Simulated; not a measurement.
**H started in the widest void in cubic perovskite CaTiO3, 41 atoms, charge −1**

All numbers below come from an electronic-structure code, DFT, r2SCAN, PAW, plane waves.

Input:

```yaml
crystal:
  lattice:
    - [7.682614, 0.000000, 0.000000]
    - [0.000000, 7.682614, 0.000000]
    - [0.000000, 0.000000, 7.682614]
  atoms:
    - { symbol: Ca, position: [0.006766, 0.989872, 0.975536] }
    - { symbol: Ca, position: [0.004057, 0.982609, 0.486585] }
    - { symbol: Ca, position: [0.998137, 0.468609, 0.981084] }
    - { symbol: Ca, position: [0.981913, 0.493577, 0.500935] }
    - { symbol: Ca, position: [0.490953, 0.020967, 0.041752] }
    - { symbol: Ca, position: [0.505056, 0.003954, 0.508923] }
    - { symbol: Ca, position: [0.487511, 0.525444, 0.013291] }
    - { symbol: Ca, position: [0.492556, 0.506752, 0.521847] }
    - { symbol: Ti, position: [0.247950, 0.267360, 0.267795] }
    - { symbol: Ti, position: [0.251931, 0.243027, 0.754377] }
    - { symbol: Ti, position: [0.241790, 0.754914, 0.246828] }
    - { symbol: Ti, position: [0.252576, 0.752148, 0.751174] }
    - { symbol: Ti, position: [0.749324, 0.253681, 0.252320] }
    - { symbol: Ti, position: [0.744573, 0.243682, 0.753170] }
    - { symbol: Ti, position: [0.748552, 0.747923, 0.252387] }
    - { symbol: Ti, position: [0.749894, 0.747527, 0.759178] }
    - { symbol: O, position: [0.216720, 0.218034, 0.006185] }
    - { symbol: O, position: [0.324223, 0.231811, 0.523691] }
    - { symbol: O, position: [0.293712, 0.794378, 0.990970] }
    - { symbol: O, position: [0.200697, 0.723776, 0.492741] }
    - { symbol: O, position: [0.801034, 0.217849, 0.009693] }
    - { symbol: O, position: [0.714479, 0.293170, 0.509626] }
    - { symbol: O, position: [0.703564, 0.793571, 0.999801] }
    - { symbol: O, position: [0.786577, 0.723230, 0.499622] }
    - { symbol: O, position: [0.006469, 0.237989, 0.312833] }
    - { symbol: O, position: [0.004970, 0.290564, 0.724495] }
    - { symbol: O, position: [0.997547, 0.810208, 0.217708] }
    - { symbol: O, position: [0.995223, 0.711658, 0.795552] }
    - { symbol: O, position: [0.506894, 0.297534, 0.216606] }
    - { symbol: O, position: [0.509751, 0.198178, 0.801017] }
    - { symbol: O, position: [0.501659, 0.711653, 0.281037] }
    - { symbol: O, position: [0.497653, 0.771806, 0.698320] }
    - { symbol: O, position: [0.292670, 0.003678, 0.280236] }
    - { symbol: O, position: [0.197418, 0.991715, 0.725874] }
    - { symbol: O, position: [0.219055, 0.521203, 0.165355] }
    - { symbol: O, position: [0.290616, 0.496750, 0.770624] }
    - { symbol: O, position: [0.712630, 0.010957, 0.288888] }
    - { symbol: O, position: [0.792971, 0.000143, 0.715685] }
    - { symbol: O, position: [0.796486, 0.509157, 0.216867] }
    - { symbol: O, position: [0.711404, 0.500823, 0.791384] }
    - { symbol: H, position: [0.236281, 0.439197, 0.407786] }
  symmetry: { detect: false }
kpoints:
  mp_grid: { grid: [1, 1, 1], shift: [0.25, 0.25, 0.25] }
hamiltonian:
  xc: r2scan
total_charge: -1
scf:
  occupations: { method: fermi_dirac, width: 0.01 }
output:
  forces: true
  eigenvalues: true
  populations: true
  charged_corrections: { epsilon: 150 }
  eigenstates: { kpoints: [[0.25, 0.25, 0.25]], e_range: [-6.0, 6.0], localisation: true }
```

Launch command:

```sh
dft run in.yaml --threads 2 --pin off --max-ram 20900MiB --runs-dir r --events-out ev --progress --plain --backend cuda --devices 0, --max-vram 18GiB
```

Output (machine lines and repeated set-up lines are left out; […] marks rows cut from tables):

```
Pseudopotentials: kind: paw
Functional definition: r2SCAN
  parameter k0 = 0.174
  parameter k1 = 0.065
  parameter a1 = 4.9479
  exchange = r2scan_x(k0 = k0, k1 = k1, a1 = a1)
  correlation = r2scan_c
Crystal: 41 atoms, lattice volume = 453.448 Å³
Basis set: ecut = 500 eV, 11513 PW (Γ), exchange–correlation on 240×240×240 points (64 copies of the dense FFT grid, shifted against one another)
Bands: 202, of which v1, the nominal top of the filled ones, is band 161 counted from 1 (160 counted from 0)
Symmetry: 1 space group operations
k-points: 1
Non-local potential: Ca, projectors of the file, l = 0: 3, l = 1: 2, l = 2: 2
Non-local potential: Ti, projectors of the file, l = 0: 3, l = 1: 2, l = 2: 3, l = 3: 1
Non-local potential: O, projectors of the file, l = 0: 2, l = 1: 2, l = 2: 1
Non-local potential: H, projectors of the file, l = 0: 2, l = 1: 1
PAW form: soft (Blöchl's): semilocal exchange-correlation on the pseudo side does not see the compensation charge
PAW frozen core: Ca, regenerated for the run's functional (the file was generated under x = pbe(κ = 0.804, μ = 0.2195149727645171), c = pbe(β = 0.06672455060314922))
PAW frozen core: Ti, regenerated for the run's functional (the file was generated under x = pbe(κ = 0.804, μ = 0.2195149727645171), c = pbe(β = 0.06672455060314922))
PAW frozen core: O, regenerated for the run's functional (the file was generated under x = pbe(κ = 0.804, μ = 0.2195149727645171), c = pbe(β = 0.06672455060314922))
PAW one-centre angular grid: Ca, 302 points (default); XC on 160 Gauss nodes
PAW one-centre angular grid: Ti, 590 points (default); XC on 160 Gauss nodes
PAW one-centre angular grid: O, 302 points (default); XC on 160 Gauss nodes
PAW one-centre angular grid: H, 302 points (default); XC on 160 Gauss nodes
Initial density: superposition of atomic densities (neutral atoms scaled as one to the charged cell's electrons: chi_scale 0, normalization atom), corrected by the library's trained network
Initial wavefunctions: pseudopotential atomic-orbital guess
Functional: x = r2scan, c = r2scan; τ floored in thin density (d = 2e-4 eV/Å³)
SCF iter   1: F=—  HF=-48331.572147 eV  |F-HF|=—  |Δ(HF+E_count)|=         —  Δρ=2.41e-2  dr2=3.47e0  dr2_τ=2.03e0  ethr=1.77e-3  ⟨swp⟩=6.0  Hψ=841  notcnv=0  defer=8
preconditioner: auto → Resta (q_TF=auto, 2.577 Å⁻¹)  ε∞=4.7  [insulator: Δε(μ)=2.734 eV  Ē_g=14.183 eV  σ=0.010 eV  W_gap=1.00  n_scr=122 (ndim 8)  ℏωp=27.1 eV  f_vac=0.001  D(μ)=0.00/eV (n_scr^D=0)  ε∞_Penn≈4.7]
SCF iter   2: F=—  HF=-48332.132402 eV  |F-HF|=—  |Δ(HF+E_count)|=   5.60e-1  Δρ=1.14e-2  dr2=3.83e-1  dr2_τ=1.31e-1  ethr=1.08e-3  ⟨swp⟩=2.0  Hψ=383  notcnv=0  defer=36
SCF iter   3: F=—  HF=-48332.082434 eV  |F-HF|=—  |Δ(HF+E_count)|=   5.00e-2  Δρ=4.23e-3  dr2=8.80e-2  dr2_τ=3.98e-3  ethr=1.19e-4  ⟨swp⟩=3.0  Hψ=245  notcnv=0  defer=36
SCF iter   4: F=—  HF=-48332.068808 eV  |F-HF|=—  |Δ(HF+E_count)|=   1.36e-2  Δρ=1.90e-3  dr2=1.33e-2  dr2_τ=1.53e-3  ethr=2.73e-5  ⟨swp⟩=3.0  Hψ=245  notcnv=0  defer=36
SCF iter   5: F=—  HF=-48332.064709 eV  |F-HF|=—  |Δ(HF+E_count)|=   4.10e-3  Δρ=6.59e-4  dr2=2.22e-3  dr2_τ=2.02e-4  ethr=4.12e-6  ⟨swp⟩=2.0  Hψ=362  notcnv=0  defer=36
SCF iter   6: F=—  HF=-48332.066182 eV  |F-HF|=—  |Δ(HF+E_count)|=   1.47e-3  Δρ=2.79e-4  dr2=3.03e-4  dr2_τ=4.10e-5  ethr=6.88e-7  ⟨swp⟩=2.0  Hψ=325  notcnv=0  defer=36
SCF iter   7: F=—  HF=-48332.064495 eV  |F-HF|=—  |Δ(HF+E_count)|=   1.69e-3  Δρ=8.54e-5  dr2=3.26e-5  dr2_τ=3.32e-6  ethr=9.41e-8  ⟨swp⟩=2.0  Hψ=240  notcnv=0  defer=36
SCF iter   8: F=—  HF=-48332.065530 eV  |F-HF|=—  |Δ(HF+E_count)|=   1.04e-3  Δρ=3.33e-5  dr2=4.73e-6  dr2_τ=6.20e-7  ethr=1.01e-8  ⟨swp⟩=2.0  Hψ=306  notcnv=0  defer=36
SCF iter   9: F=—  HF=-48332.065531 eV  |F-HF|=—  |Δ(HF+E_count)|=   4.85e-7  Δρ=1.14e-5  dr2=6.08e-7  dr2_τ=6.92e-8  ethr=1.47e-9  ⟨swp⟩=2.0  Hψ=255  notcnv=0  defer=36
SCF iter  10: F=-48332.065531 eV  HF=-48332.065531 eV  |F-HF|=2.22e-8  |Δ(HF+E_count)|=   1.67e-8  Δρ=4.45e-6  dr2=8.11e-8  dr2_τ=9.25e-9  ethr=3.11e-11  ⟨swp⟩=14.0  Hψ=975  notcnv=0
SCF 1 converged in 10 iterations: F = -48332.065531 eV  dr2 = 8.11e-8
  greatest PAW one-centre occupation: 1.000 electrons in one spin orbital (limit 2), on the Ti atom at site 8 (counted from 0), in its partial waves of l = 1
NSCF: frozen V_eff on 1 k-points
SCF converged after 10 iterations
Free energy (F): -48332.065531 eV
Harris-Foulkes:  -48332.065531 eV  (|F-HF|=2.22e-8)
Internal energy: -48332.065531 eV  (E = F + TS)
E sigma→0 (E₀):  -48332.065531 eV
Fermi energy:    10.889624 eV
--- Per-component energies (eV) ---
  E_band       = -2465.296604
  E_kinetic    = 8700.835410
  E_local      = -19033.466136  (includes V_loc(G=0)·N_el)
  E_nonlocal   = 1657.117713
  E_hartree    = 6944.094258
  E_xc         = -3653.174666
  E_vxc        = -5226.675508  (∫ρ·V_xc dr)
  E_paw        = -19184.072162  (= ΣΔE_a)
  E_vpaw       = -2783.963027  (= ΣTr[D̂ρ^β])
  E_aug_tail   = 0.025521  (compensation charges beyond the density's cutoff)
  E_vtau       = 332.645073  (kinetic-family band-sum trace: ∫τ·v_τ [+ j·A + Jᵃ·Aᵃ] dr)
  E_ewald      = -23758.865907
  E_core_change = -4.559561  (= ΣΔE_core)
  E_smearing   = -0.000000  (= −TS)
  E_closure    = -0.000000  (closes the sum)
  E_deformation_potential = -19.864695  (in the stress; not in F)
  Σ components = -48332.065531   (vs F -48332.065531, Δ=0.00e0)
--- Forces (eV/Å), atoms counted from 1 ---
  atom   1  Ca    -0.02733466     0.01382760     0.01590257
  atom   2  Ca    -0.01432789     0.02096956     0.00698409
  atom   3  Ca     0.00391687     0.01931814     0.02796983
  atom   4  Ca     0.03943548     0.01708679    -0.00272294
  atom   5  Ca     0.03725606     0.00432484    -0.02537917
  atom   6  Ca     0.01861209    -0.01943300     0.01934552
  atom   7  Ca     0.02984454    -0.01983454    -0.01488012
  atom   8  Ca    -0.01683128    -0.00788748    -0.03959406
  atom   9  Ti     0.00538549     0.29511761     0.20636691
  atom  10  Ti     0.01894807     0.01861945    -0.03715953
  atom  11  Ti    -0.02107461    -0.08864796     0.02088560
  atom  12  Ti    -0.02005051    -0.00803148    -0.02031270
  atom  13  Ti     0.00125752    -0.02402511    -0.01007637
  atom  14  Ti    -0.00206710    -0.04325719     0.02055717
  atom  15  Ti    -0.00466560     0.00711827    -0.01296231
  atom  16  Ti    -0.01186456     0.04350216    -0.00252775
  atom  17  O     -0.00314433    -0.04238299    -0.04194038
  atom  18  O      0.00383506    -0.08009641     0.09776543
  atom  19  O     -0.01511380     0.04137769    -0.02327717
  atom  20  O      0.01600228     0.03758208     0.02649160
  atom  21  O     -0.03651973    -0.00447832     0.01295192
  atom  22  O      0.01382115    -0.01749141     0.00055022
  atom  23  O      0.02313692    -0.01432433    -0.02514258
  atom  24  O     -0.02455828    -0.00236807     0.00489262
  atom  25  O     -0.05538767    -0.03245934    -0.03990468
  atom  26  O      0.01360512    -0.02690356    -0.02245956
  atom  27  O      0.00484633    -0.03157941    -0.00477788
  atom  28  O      0.00903827     0.00793378    -0.00247900
  atom  29  O      0.03621955    -0.01864088     0.00761925
  atom  30  O      0.01927946     0.02199196    -0.01059113
  atom  31  O      0.02788773     0.00904992     0.02097926
  atom  32  O     -0.02313342     0.00622623     0.04186689
  atom  33  O     -0.04091204    -0.04700615    -0.00329237
  atom  34  O      0.04605028    -0.01246548    -0.00084617
  atom  35  O     -0.02807042     0.08026027    -0.08334422
  atom  36  O     -0.01742472    -0.00461453     0.00951893
  atom  37  O      0.03282138     0.00975276    -0.01270253
  atom  38  O     -0.02424543     0.02345473     0.00847480
  atom  39  O     -0.01425622     0.02765015     0.00548964
  atom  40  O      0.00903157    -0.01290192    -0.00650213
  atom  41  H     -0.00922112    -0.14641449    -0.11183930
  max |Σ_I F_I| component: 1.02e-4 eV/Å
--- Charged-cell corrections in eV (Makov–Payne, q = -1.000 e, ε = 150.000) ---
  F (periodic)     = -48332.065531  (uncorrected; the corrections below are reported, never added to it)
  E_corr1          = +0.017727  (monopole, q²α_M/2εL)
  F Makov-Payne    = -48332.047804  (F + E_corr1; no measured alignment; for a localised charge, not one spread in a band: unchecked)
--- Band table (eV) ---
  k-point 0: bands = ["-49.9011", "-49.8983", "-49.8639", "-49.8315", "-49.7486", "-49.6270", "-49.5555", "-49.1707", "-30.8267", "-30.8108", "-30.7577", "-30.7501", "-30.6695", "-30.6056", "-30.5715", "-30.4636", "-25.1457", "-25.1337", "-25.1223", "-25.1194", "-25.1108", "-25.1045", "-25.0767", "-25.0711", "-25.0615", "-25.0547", "-25.0357", "-25.0312", "-24.9838", "-24.9743", "-24.9613", "-24.8 …
--- Löwdin populations: 41 sites ---
  site symbol       q [e]
     0     Ca      8.2830
     1     Ca      8.2829
     2     Ca      8.2850
     3     Ca      8.2789
     4     Ca      8.2843
     5     Ca      8.2819
     6     Ca      8.2839
     7     Ca      8.2804
     8     Ti     10.7881
     9     Ti     10.6978
    10     Ti     10.6812
    11     Ti     10.6937
    12     Ti     10.6864
    13     Ti     10.6938
    14     Ti     10.6891
    15     Ti     10.6884
    16      O      6.9615
    17      O      6.8708
    18      O      6.9102
    19      O      6.9254
    20      O      6.9260
    21      O      6.9168
    22      O      6.9001
    23      O      6.9289
    24      O      6.9108
    25      O      6.9550
    26      O      6.9230
    27      O      6.9268
    28      O      6.9198
    29      O      6.8900
    30      O      6.9315
    31      O      6.9259
    32      O      6.9645
    33      O      6.9048
    34      O      6.9237
    35      O      6.9426
    36      O      6.9308
    37      O      6.9130
    38      O      6.8903
    39      O      6.9250
    40      H      1.3175
  spilling = 0.008342 (of n_electrons = 322.000000)
```

Total energies depend on the potentials used, so only differences within one code and one set of settings carry meaning.

The atoms are those of an earlier PBEsol relaxation. One k point and one spin start were run, so the state needn't be the lowest, and an added charge can sit in a band of the host.

Time: 8.9 s of wall time on one NVIDIA H100 with 2 processor threads, on a host shared with other runs; peak host memory 2 GiB.
